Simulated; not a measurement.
ZnCd4S: balancing the decomposition

All numbers below come from DFT PBE, scalar-relativistic, plane waves, PAW. All cells share a 420 eV cutoff and Γ-centred k meshes spaced at most about 0.3 Å⁻¹ (about 0.25 or finer for metals, 2π included). No spin polarisation.

The zero of energy is the elements' standard structures at the same level; no fitted shifts are applied.

These are static total energies at zero pressure. The reference form of S is held partly by dispersion forces, which this level lacks.

A trial structure of ZnCd4S (reached from: SmBeCu4 type (P-6m2); relaxed: space group P-6m2 (No. 187), a = 5.858 Å, c = 4.772 Å) has a formation energy of 0.281 eV/atom. At its composition the lowest mixture among the elements and 10 reference phases computed alike (others may be missing) consists of these:

```json
{"phase": "Cd (solid)", "source": "element", "ΔE_f (eV/atom)": "-0.006"}
{"phase": "ZnS (F-43m)", "source": "COD", "ΔE_f (eV/atom)": "-0.822"}
```

The lowest database cell of Cd (-0.006) lies slightly below the reference, hence the non-zero entry.

Q: Write the balanced decomposition and find its energy per atom, per formula unit and per mole of formula units.

A: Balancing Zn, Cd and S gives ZnCd4S → 4 Cd + ZnS. The left side holds 6 atoms, and the products take 4/6 (Cd) and 2/6 (ZnS) of them. The mixture therefore lies at 4/6 × (-0.006) + 2/6 × (-0.822) = -0.278 eV/atom. The reaction energy is -0.278 − (0.281) = -0.559 eV/atom. Times 6 atoms that is -3.354 eV per ZnCd4S, and times 96.485 it is -324 kJ per mole of ZnCd4S. Decomposition is downhill, so the trial structure is unstable against this mixture.
